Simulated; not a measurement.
An unnamed-code run. Input:

Unnamed-code input:
```yaml
crystal:
  lattice:
    - [0.0, 3.417375, 3.417375]
    - [3.417375, 0.0, 3.417375]
    - [3.417375, 3.417375, 0.0]
  atoms:
    - { symbol: Sc, position: [0.25, 0.25, 0.25] }
    - { symbol: In, position: [0.0, 0.0, 0.0] }
    - { symbol: Ni, position: [0.62543, 0.62543, 0.62543] }
    - { symbol: Ni, position: [0.62543, 0.62543, 0.12371] }
    - { symbol: Ni, position: [0.62543, 0.12371, 0.62543] }
    - { symbol: Ni, position: [0.12371, 0.62543, 0.62543] }
kpoints:
  mp_grid: { grid: [10, 10, 10] }
  band_path:
    path:
      - [[0.0, 0.0, 0.0], [0.5, 0.0, 0.5], [0.625, 0.25, 0.625]]  # Γ-X-U
      - [[0.375, 0.375, 0.75], [0.0, 0.0, 0.0], [0.5, 0.5, 0.5], [0.5, 0.25, 0.75], [0.5, 0.0, 0.5]]  # K-Γ-L-W-X
    npoints: 18
hamiltonian:
  xc: r2scan
  pseudopotentials: { kind: paw }
scf:
  n_extra_bands: 12
  convergence: { dr2_threshold: 0.0000000001 }
  occupations: { method: gaussian, width: 0.1 }
checkpoint: { write: metal.run }
output:
  forces: true
  stress: true
  eigenvalues: true
  cutoff_correction: 700 eV
  dos:
    e_range: [-15.0, 12.0]
    de: 0.05
    nscf_kmesh: { grid: [16, 16, 16] }
    projected: { site_lists: { cell: [In, Ni, Sc] } }
```

Output (shortened):

```
Pseudopotentials: kind: paw
Pseudopotential: Sc, paw, valence charge 11
Pseudopotential: In, paw, valence charge 13
Pseudopotential: Ni, paw, valence charge 18
Functional definition: r2SCAN
Crystal: 6 atoms, lattice volume = 79.819 Å³
Basis set: ecut = 500 eV, 2085 PW (Γ), exchange–correlation on 144×144×144 points (64 copies of the dense FFT grid, shifted against one another)
Bands: 60, of which v1, the nominal top of the filled ones, is band 48 counted from 1 (47 counted from 0)
Symmetry: 24 space group operations
Space group: F-43m (ITA 216), of the structure as read, at distance tolerance 4.3e-5 Å
k-points: 47 of 1000 (time reversal used)
PAW frozen core: Sc, regenerated for the run's functional
PAW frozen core: In, regenerated for the run's functional
PAW frozen core: Ni, regenerated for the run's functional
Initial wavefunctions: pseudopotential atomic-orbital guess
Eigensolver: davidson
Functional: x = r2scan, c = r2scan; τ floored in thin density (d = 2e-4 eV/Å³)
SCF iter   1: F=—  HF=-31135.863951 eV  |F-HF|=—  |Δ(HF+E_count)|=         —  Δρ=3.98e-2  dr2=1.24e0  dr2_τ=1.84e-1  ethr=1.77e-3  ⟨swp⟩=5.6  Hψ=9554  notcnv=0  defer=63
all-band conjugate gradients solve this SCF's bands
preconditioner: auto → Kerker (q_TF=auto, 2.814 Å⁻¹)
SCF iter   2: F=—  HF=-31136.097397 eV  |F-HF|=—  |Δ(HF+E_count)|=   2.33e-1  Δρ=3.76e-2  dr2=6.61e-1  dr2_τ=1.41e-2  ethr=1.29e-3  ⟨swp⟩=3.0  Hψ=4735  notcnv=0  defer=205
SCF iter   3: F=—  HF=-31136.017669 eV  |F-HF|=—  |Δ(HF+E_count)|=   7.97e-2  Δρ=1.25e-2  dr2=1.40e-1  dr2_τ=2.60e-4  ethr=6.89e-4  ⟨swp⟩=2.9  Hψ=4028  notcnv=0  defer=205
SCF iter   4: F=—  HF=-31136.002935 eV  |F-HF|=—  |Δ(HF+E_count)|=   1.47e-2  Δρ=3.36e-3  dr2=3.57e-3  dr2_τ=1.71e-4  ethr=1.45e-4  ⟨swp⟩=1.6  Hψ=3467  notcnv=0  defer=205
SCF iter   5: F=—  HF=-31136.003620 eV  |F-HF|=—  |Δ(HF+E_count)|=   6.85e-4  Δρ=1.07e-3  dr2=4.71e-4  dr2_τ=2.73e-5  ethr=3.72e-6  ⟨swp⟩=2.0  Hψ=4728  notcnv=0  defer=205
SCF iter   6: F=—  HF=-31136.003946 eV  |F-HF|=—  |Δ(HF+E_count)|=   3.25e-4  Δρ=3.77e-4  dr2=7.16e-5  dr2_τ=1.66e-6  ethr=4.90e-7  ⟨swp⟩=2.0  Hψ=4126  notcnv=0  defer=205
SCF iter   7: F=—  HF=-31136.003946 eV  |F-HF|=—  |Δ(HF+E_count)|=   4.92e-7  Δρ=1.18e-4  dr2=1.50e-5  dr2_τ=1.13e-7  ethr=7.46e-8  ⟨swp⟩=2.7  Hψ=4591  notcnv=0  defer=205
SCF iter   8: F=—  HF=-31136.003945 eV  |F-HF|=—  |Δ(HF+E_count)|=   1.58e-6  Δρ=3.00e-5  dr2=8.68e-7  dr2_τ=7.45e-9  ethr=1.56e-8  ⟨swp⟩=1.1  Hψ=2620  notcnv=0  defer=205
SCF iter  12: F=-31136.003953 eV  HF=-31136.003953 eV  |F-HF|=2.18e-11  |Δ(HF+E_count)|=  1.46e-11  Δρ=1.81e-7  dr2=2.09e-11  dr2_τ=1.74e-13  ethr=1.00e-12  ⟨swp⟩=10.5  Hψ=13114  notcnv=0
SCF 1 converged in 12 iterations: F = -31136.003953 eV  dr2 = 2.09e-11
NSCF: frozen V_eff on 110 k-points
NSCF: frozen V_eff on 145 k-points
SCF converged after 12 iterations
Free energy (F): -31136.003953 eV
Harris-Foulkes:  -31136.003953 eV  (|F-HF|=2.18e-11)
Internal energy: -31135.981184 eV  (E = F + TS)
E sigma→0 (E₀):  -31135.992569 eV
Entropy (-TS):   -0.022768 eV (-3.795 meV/atom)
Estimated correction to a cutoff of 700 eV: -0.012259 eV
Fermi energy:    16.466283 eV
--- Per-component energies (eV) ---
  E_band       = -1392.998552
  E_kinetic    = 1644.766093
  E_local      = -17546.739077  (includes V_loc(G=0)·N_el)
  E_nonlocal   = 3012.797352
  E_hartree    = 7427.032310
  E_xc         = -620.041303
  E_vxc        = -722.645138  (∫ρ·V_xc dr)
  E_paw        = -11730.664960  (= ΣΔE_a)
  E_vpaw       = -2687.570744  (= ΣTr[D̂ρ^β])
  E_aug_tail   = 0.000997  (compensation charges beyond the density's cutoff)
  E_vtau       = 52.326773  (kinetic-family band-sum trace: ∫τ·v_τ [+ j·A + Jᵃ·Aᵃ] dr)
  E_ewald      = -13322.659376
  E_core_change = -0.473220  (= ΣΔE_core)
  E_smearing   = -0.022768  (= −TS)
  E_closure    = 0.000000  (closes the sum)
  Σ components = -31136.003953   (vs F -31136.003953, Δ=0.00e0)
  [band-id]    e_kinetic+e_local+e_nonlocal+2·e_hartree+e_vxc+e_vpaw+e_augmentation_tail+e_vtau = -1392.999124   (vs E_band -1392.998552, Δ=-5.71e-4)
--- Forces (eV/Å), atoms counted from 1 ---
  atom   1  Sc     0.00000000     0.00000000     0.00000000
  atom   2  In     0.00000000     0.00000000     0.00000000
  atom   3  Ni     0.00665322     0.00665322     0.00665322
  atom   4  Ni    -0.00665322    -0.00665322     0.00665322
  atom   5  Ni    -0.00665322     0.00665322    -0.00665322
  atom   6  Ni     0.00665322    -0.00665322    -0.00665322
  max |Σ_I F_I| component: 1.46e-16 eV/Å
--- Stress (GPa, compression-positive) ---
        0.003093       0.000000       0.000000
        0.000000       0.003093       0.000000
        0.000000       0.000000       0.003093
  P = ⅓ Tr σ = 0.0031 GPa (0.031 kbar)
  The stress holds the Pulay correction. Without it, at fixed plane waves, as pw.x and ABINIT print it: P = -0.1413 GPa
  The stress includes an estimate of the error left by incomplete SCF convergence (largest component 0.0001 GPa).
--- Band table (eV; the first three rows and the last of 47) ---
  k-point 0: bands = ["-90.2588", "-90.2241", "-90.2241", "-90.2241", "-49.3745", "-49.2239", "-49.2239", "-49.2239", "-49.1714", "-49.1714", "-49.0824", "-49.0824", "-49.0824", "-49.0809", "-49.0809", "-49.0809", "-35.0240", "-12.7066", "-12.7066", "-12.7066", "1.3678", "1.3678", "1.3678", "1.3872", "1.3872", "6.6202", "11.6283", "12.7370", "12.7370", "12.7370", "12.8263", "12.8263", "12.8263", "13.6798", "13.6798", "15.3456", "15.3456", "15.3456", "15.4242", "15.4242", "15.4242", "15.4487", "15.4487", "15.9034", "15.9034", "15.9034", "16.6211", "16.6211", "16.6211", "16.7843", "17.2475", "17.2475", "19.8125", "20.2778", "20.2778", "20.2778", "22.7363", "22.7363", "22.7363", "24.5560"]
  k-point 1: bands = ["-90.2582", "-90.2247", "-90.2241", "-90.2241", "-49.3703", "-49.2232", "-49.2221", "-49.2221", "-49.1704", "-49.1704", "-49.0874", "-49.0843", "-49.0843", "-49.0817", "-49.0817", "-49.0809", "-35.0239", "-12.7073", "-12.7066", "-12.7066", "1.3668", "1.3678", "1.3678", "1.3874", "1.3874", "6.7296", "11.6232", "12.5679", "12.7238", "12.7238", "12.8990", "12.9119", "12.9119", "13.6986", "13.6986", "15.1599", "15.2027", "15.2027", "15.3763", "15.3763", "15.4198", "15.4905", "15.4905", "15.6896", "15.8005", "15.8005", "16.5953", "16.5953", "16.6211", "16.8896", "17.4600", "17.4600", "19.6880", "20.2180", "20.2180", "20.3079", "22.6346", "22.6346", "23.0999", "24.0822"]
  k-point 2: bands = ["-90.2564", "-90.2265", "-90.2241", "-90.2241", "-49.3590", "-49.2208", "-49.2173", "-49.2173", "-49.1672", "-49.1672", "-49.1015", "-49.0922", "-49.0922", "-49.0819", "-49.0819", "-49.0808", "-35.0238", "-12.7093", "-12.7066", "-12.7066", "1.3636", "1.3680", "1.3680", "1.3878", "1.3878", "7.0523", "11.4819", "12.3738", "12.7425", "12.7425", "12.9311", "13.0933", "13.0933", "13.7561", "13.7561", "14.7645", "14.9037", "14.9037", "15.1869", "15.1869", "15.2365", "15.4083", "15.4816", "15.4816", "15.7579", "15.7579", "16.5641", "16.5641", "16.6211", "16.9363", "17.8448", "17.8448", "19.6568", "19.9896", "19.9896", "20.2882", "22.4585", "22.4585", "23.9576", "24.0654"]
  k-point 46: bands = ["-90.2423", "-90.2406", "-90.2241", "-90.2241", "-49.2726", "-49.2654", "-49.1814", "-49.1796", "-49.1539", "-49.1489", "-49.1404", "-49.1379", "-49.1071", "-49.1066", "-49.0937", "-49.0936", "-35.0232", "-12.7120", "-12.7102", "-12.7084", "1.3562", "1.3674", "1.3680", "1.3828", "1.3899", "9.4331", "10.7376", "11.3374", "11.9999", "13.2874", "13.3832", "13.5315", "13.6069", "13.6756", "13.6842", "13.9908", "14.1822", "14.2474", "14.3833", "14.5228", "14.8475", "14.9924", "15.0089", "15.2271", "15.2821", "15.7609", "15.7996", "15.9216", "16.3023", "17.4537", "18.5787", "18.7045", "18.7108", "19.1000", "20.8008", "21.4996", "22.6341", "24.0669", "25.7295", "26.6252"]
  band table: 60 of 60 bands, residual norms ≤ 1.0e-3 eV
```

Cost: about 2.5 core-minutes (a rough figure) on shared cores.

The first step of the workflow began from a Materials Project structure, measured or hypothetical; the Crystallography Open Database copy checked does not list it. With Sc and In taken as one species the cell has the higher symmetry Fd-3m, so it may be an ordered model of a mixed-site phase. Whether it is the stable phase at ambient conditions was not checked. Symmetry was held in the r²SCAN relaxation; its stability against distortions is not shown here. The run is not spin-polarised. Scalar-relativistic: spin–orbit coupling is off unless named, which matters more the heavier the elements.

Potentials: the later of the program's two PAW sets.

The unnamed code is a plane-wave DFT program.
